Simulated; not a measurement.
BaTe:
```yaml
crystal:
  lattice:
    - [5.85885, 0.00000, 0.00000]
    - [-2.92942, 5.07391, 0.00000]
    - [0.00000, 0.00000, 33.00000]
  atoms:
    - { symbol: Ba, position: [0.33333, 0.66667, 0.45024] }
    - { symbol: Te, position: [0.66667, 0.33333, 0.44606] }
    - { symbol: Te, position: [0.33333, 0.66667, 0.55394] }
    - { symbol: Ba, position: [0.66667, 0.33333, 0.54976] }
```
The layer is periodic in x and y and isolated along z.

Relaxed with PBE. Special points in fractions of this cell's reciprocal vectors: Γ (0.000, 0.000, 0.000); M (0.500, 0.000, 0.000); K (0.333, 0.333, 0.000).

List the band energies nearest the valence-band maximum at these points for plane-wave PAW PBE.

In eV from the valence-band maximum; about four levels below and three above (degenerate sets whole), none deeper than 8.9 eV; points with the same levels are listed once.

```json
[
 {"k": "Γ", "below": "-0.53 -0.53 -0.53 -0.53 -0.37 -0.17", "above": "2.84 3.62 3.69 3.69"},
 {"k": "M", "below": "-0.23 -0.20 -0.18 -0.04", "above": "3.27 3.30 3.55"},
 {"k": "K", "below": "-0.25 -0.20 -0.20 0.00", "above": "2.77 2.97 3.58"}
]
```

Space group P-3m1. The layer was typed in or built on a layer type; whether it exists free-standing was not checked. Symmetry was held in the PBE relaxation; its stability against distortions is not shown here. Spin–orbit coupling is left out wherever it is not named.

Potentials: the later of the program's two PAW sets.
